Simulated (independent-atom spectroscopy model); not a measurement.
# X-ray fluorescence of ThBr₄

Material: ThBr₄, density 5.769 g/cm³ (from a cell in the Crystallography Open Database). Calculated with the Sherman equation for a thick sample under monochromatic light: primary fluorescence only, ideal detector. Only a fixed set of main lines is modelled (Kα, Kβ; from Sc Lℓ, Lη, Lα, Lβ1-4,6,15, Lγ1-3; from Gd Mα and Mβ, which are rough), and Siegbahn partners within 80 eV are merged at their weighted mean. Lines under 1 keV or 0.3 % are left out.

Conditions: 15 keV photons, incidence 45°, take-off 45° from the surface.

```
energy (keV)  assignment  relative intensity  depth (μm)
      11.908    Br Kα1,2               100.0         8.0
      13.290    Br Kβ1,3                17.0         8.8
      13.469      Br Kβ2                 1.3         8.9
```

The depth is the 1/e sampling depth of each line in this geometry.

No peak is listed for Th: its lines are not excited, lie outside the range or fall under the cut.
